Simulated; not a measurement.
The cell whose phonons are given is a generated cell of Al: the first start was made by placing the elements on the sites of a structure type, and the end was not matched to a known phase here, so it may be hypothetical. Known forms of Al include space group No. 225.

Phonons of a relaxed structure of Al by density-functional perturbation theory (low response-accuracy setting, no LO–TO term) at Γ and zone-boundary points with q components 0 or ½ of the primitive reciprocal vectors. The numbers are results of r2SCAN (plane waves to 500 eV, PAW, scalar-relativistic), not measurements. Γ-centred k-mesh 18×18×18, Fermi–Dirac smearing 0.05 eV. The values are rounded to 5 cm⁻¹; in metals and narrow-gap cells they move by 10 % and more with mesh and smearing.

```
CELL_PARAMETERS angstrom
      2.70604     0.00000     0.00000
      0.00000     2.70604     0.00000
      0.00000     0.00000     2.70604
ATOMIC_POSITIONS crystal
  Al 0.00000 0.00000 0.00000
```

Space group Pm-3m (No. 221), simple cubic type.

```
q            wavenumbers (cm⁻¹; i marks imaginary)
-----------  -------------------------------------
Γ                                           0 (×3)
X (½, 0, 0)                          95i (×2), 330
M (½, ½, 0)                         165i, 310 (×2)
R (½, ½, ½)                               300 (×3)
```

It is dynamically unstable: imaginary modes at X (½, 0, 0) (95i cm⁻¹), M (½, ½, 0) (165i cm⁻¹).

Following the mode at M (½, ½, 0): The pattern moves Al by 1.00 (largest amplitude of each element, relative to the largest of all) and lowers the symmetry to P4/nmm (No. 129) in a cell of 2 atoms. On relaxation it does not go back: it reaches I4/mmm (No. 139), AFLOW prototype A_tI2_139_a (A_a), 0.36 eV/atom below the parent; volume -17.7 %.

Al is modelled in the tetragonal space group I4/mmm (No. 139), Pearson symbol tI2. Conventional cell: a = b = 3.4084 Å, c = 2.8071 Å, α = β = γ = 90.00°. Al on 2a is surrounded by 10 Al at 2.789–2.807 Å. (Neighbours: up to the widest gap in distance over summed covalent radii, below 1.35, at either atom.)
(The calculation used a cell of 1 atom; values per cell refer to that cell.)

Following the mode at X (½, 0, 0) (one member of a degenerate set): The pattern moves Al by 1.00 (largest amplitude of each element, relative to the largest of all) and lowers the symmetry to Pmma (No. 51) in a cell of 2 atoms. On relaxation it does not go back: it reaches Cmmm (No. 65) at a tolerance of 0.01 Å, P6/mmm (No. 191) at 0.1 Å, 0.16 eV/atom below the parent; volume -7.3 %.

Space group Cmmm (No. 65); a = 2.774 Å, b = 4.725 Å, c = 2.802 Å, α = β = γ = 90.00°

```csv
atom,site,symmetry,x,y,z
Al,2a,mmm,0.0000,0.0000,0.0000
```
(The calculation used a cell of 1 atom; values per cell refer to that cell.)

No spin polarisation in the result.
